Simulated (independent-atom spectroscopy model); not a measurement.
La₄Sb₂Pb: electron backscattering and penetration

Material: La₄Sb₂Pb, density 7.129 g/cm³ (from a DFT-relaxed cell). Monte Carlo simulation with 6000 electron tracks, free-atom Dirac elastic cross sections and the Joy-Luo stopping power; no straggling, secondaries or channelling.

Beam tilt 45° from the normal.

```
beam (keV)  backscatter coefficient  mean exit energy / beam energy  depth holding 99 % of tracks (nm)  median deposition depth (nm)  radius holding 90 % of exits (nm)
         5                     0.50                            0.76                                160                            41                                 84
        20                     0.53                            0.78                               1300                           350                                720
        30                     0.54                            0.80                               2500                           680                               1400
```

Run: 1.4 s of CPU time on 1 thread of Intel(R) Xeon(R) Processor @ 2.60GHz (shared host), peak memory 0.87 GiB.
